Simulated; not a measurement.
## Two states of NiCl$_{2}$

```xyz
6
Lattice="5.7700 0.0000 0.0000 0.0000 5.7700 0.0000 0.0000 0.0000 3.7929" Properties=species:S:1:pos:R:3 pbc="T T T"
Ni    0.0000    0.0000    0.0000
Ni    2.8850    2.8850    1.8965
Cl    1.7541    1.7541    0.0000
Cl    4.0160    4.0160    0.0000
Cl    4.6391    1.1309    1.8965
Cl    1.1309    4.6391    1.8965
```

The numbers come from plane-wave PAW DFT: r2SCAN, with U_eff = 2.9 eV on Ni d (all-electron-ortho-atomic projectors), 500 eV, 4×4×6 Γ-centred k points, fermi-dirac occupations (width 0.0115 eV). Nothing was relaxed.

State A: Ni1 up, Ni2 up (collinear spin). State B: Ni1 down, Ni2 up (collinear spin).

Task: Which state is lower, and how do they differ?

Result: State B is lower by 9.9 meV an atom at zero smearing.

```tsv
state	free energy (meV/atom)	largest moment in a small sphere (μB)	net moment (μB/cell)	gap on mesh (eV)	pressure (GPa)	largest force (eV/Å)
A	9.9	1.75	4.00	2.44	-4.1	0.09
B	0.0	1.72	0.00	2.67	-4.3	0.09
```

Origin: a known structure type with other elements, at an estimated volume, so it need not be a known compound. Caveats: gaps of Fe, Co and Ni magnets come out low on these datasets.

Of two timed runs behind this (inputs of 6 atoms), the shorter needed 87 s of wall time and the longer 2.4 min, on one thread (processor not recorded). The program was a development build.
